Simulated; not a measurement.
CdGaInO4:
```yaml
crystal:
  lattice:
    - [3.40089, 0.00000, 0.00000]
    - [-1.70044, 2.94526, 0.00000]
    - [0.00000, 0.00000, 41.00000]
  atoms:
    - { symbol: O, position: [0.00000, 0.00000, 0.59171] }
    - { symbol: Ga, position: [0.33333, 0.66667, 0.41945] }
    - { symbol: O, position: [0.33333, 0.66667, 0.46487] }
    - { symbol: Cd, position: [0.66667, 0.33333, 0.57774] }
    - { symbol: O, position: [0.66667, 0.33333, 0.51719] }
    - { symbol: In, position: [0.00000, 0.00000, 0.49497] }
    - { symbol: O, position: [0.00000, 0.00000, 0.40829] }
```
Free-standing layer in the xy plane with vacuum along z and no interaction between images.

Relaxed with PBE. Special points in fractions of this cell's reciprocal vectors: Γ (0.000, 0.000, 0.000); M (0.500, 0.000, 0.000); K (0.333, 0.333, 0.000).

Question: List the band energies nearest the Fermi level at these points for the unnamed program at the PBE level (PAW).

Answer: In eV from the Fermi level; about four levels below and three above (degenerate sets whole), none deeper than 8.9 eV; … stands for higher levels left out; points with the same levels are listed once. The layer is a metal at this level: bands cross the Fermi level between these points, so the space between "below" and "above" is no band gap.

```tsv
k	below	above
Γ	-2.39 -2.39 -1.91 -0.95	0.29 0.29 0.79
M	-2.48 -2.39 -1.17 -0.84	1.97 3.34 …
K	-3.26 -2.46 -2.24 -0.78	3.45 …
```

Space group P3m1 (InGaZnO4 single slab-type). The layer was typed in or built on a layer type; whether it exists free-standing was not checked. Symmetry was held in the PBE relaxation; its stability against distortions is not shown here. Scalar-relativistic: spin–orbit coupling is off unless named, which matters more the heavier the elements.

Potentials: the later of the program's two PAW sets.
